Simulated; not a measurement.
Ge (diamond)

```xyz
2
Lattice="0.0000 2.8110 2.8110 2.8110 0.0000 2.8110 2.8110 2.8110 0.0000" Properties=species:S:1:pos:R:3 pbc="T T T"
Ge     0.0000     0.0000     0.0000
Ge     1.4055     1.4055     1.4055
```

The slice is a {110} plane (indices of the conventional cell) through the point (0.000, 0.000, 0.000) (fractional), spanned by u = [100] and v = [1 -1 -1] in vectors of this cell: u (3.98 Å) and v (5.62 Å, at 90° to u). It covers one period; positions are fractions (u, v).

Calculation: LDA (plane waves to 420 eV, PAW, scalar-relativistic). k mesh 10×10×10. Inside the PAW spheres the values are not all-electron values, and peaks at nuclei hang on which shells count as valence. Ge was relaxed with its symmetry unable to fall. The relaxation of Ge began in C2/m and ended in this group.

**Question.** What is the valence density on the shortest Ge–Ge line in this plane (2.43 Å), at its midpoint?

**Answer.** 0.51 e/Å³.

**Question.** The ELF has a maximum in the middle third of the Ge–Ge line. Where, and how high?

**Answer.** 0.74, 1.2 Å from Ge.

**Question.** Sketch the electrostatic potential energy of an electron, from the cell's mean on this plane as a map.

**Answer.** 
```
|xxxxxxxxxx  ::====------====::  xxxxxxxx|
|xxxxxxxxxx  ....          ....  xxxxxxxx|
|xxxxxxxxxx      xxxxxxxxxx      xxxxxxxx|
|xxxxxx      xxxxxxxxxxxxxxxxxx      xxxx|
|      ....  xxxxxxxxxxxxxxxxxx  ....    |
|----====::  xxxxxxxxxxxxxxxxxx  ::====--|
|******++--xxxxxxxxxxxxxxxxxxxxxx::++****|
|%%%%##**--  xxxxxxxxxxxxxxxxxx  --**##%%|
|@@@@%%##==  xxxxxxxxxxxxxxxxxx  ==##%%@@|
|@@@@%%##++::xxxxxxxxxxxxxxxxxx::++##%%@@|
|@@@@@@%%##==..  xxxxxxxxxx  ..==##%%@@@@|
|@@@@@@@@%%**++::          ::++**%%@@@@@@|
|@@@@@@@@%%%%##**====--====**##%%%%@@@@@@|
|@@@@@@@@@@@@%%%%####**####%%%%@@@@@@@@@@|
|@@@@@@@@@@@@@@%%%%%%%%%%%%%%@@@@@@@@@@@@|
|@@@@@@@@@@@@@@@@@@@@@@@@@@@@@@@@@@@@@@@@|
|@@@@@@@@@@@@@@@@@@@@@@@@@@@@@@@@@@@@@@@@|
|@@@@@@@@@@@@@@@@@@@@@@@@@@@@@@@@@@@@@@@@|
|@@@@@@@@@@@@@@@@@@@@@@@@@@@@@@@@@@@@@@@@|
|%%%%%%%%@@@@@@@@@@@@@@@@@@@@@@@@@@%%%%%%|
|**####%%%%@@@@@@@@@@@@@@@@@@@@@@%%%%####|
|--====**##%%%%@@@@@@@@@@@@@@%%%%##**====|
|      ::++**%%@@@@@@@@@@@@@@%%**++::    |
|xxxxxx  ..==##%%@@@@@@@@@@%%##==..  xxxx|
|xxxxxxxxxx::++##%%@@@@@@%%##++::xxxxxxxx|
|xxxxxxxxxx  ==##%%@@@@@@%%##==  xxxxxxxx|
|xxxxxxxxxx  --**##%%%%%%##**--  xxxxxxxx|
|xxxxxxxxxxxx::++**********++::xxxxxxxxxx|
```
Scale: ten equal steps from -1.00 (start of ' ') to 7.55 (end of '@'), in the order ' .:-=+*#%@'. Values: electrostatic potential energy of an electron, from the cell's mean, in eV. The map has 20 points along u (two characters each, u = 0 at the left) and 28 along v (v = 0 in the bottom row). Points within 1 Å of a nucleus are blanked (x), as the pseudised field means little there. Values under -1 eV are set to -1. The zero, the cell's mean, hangs on the PAW cores.
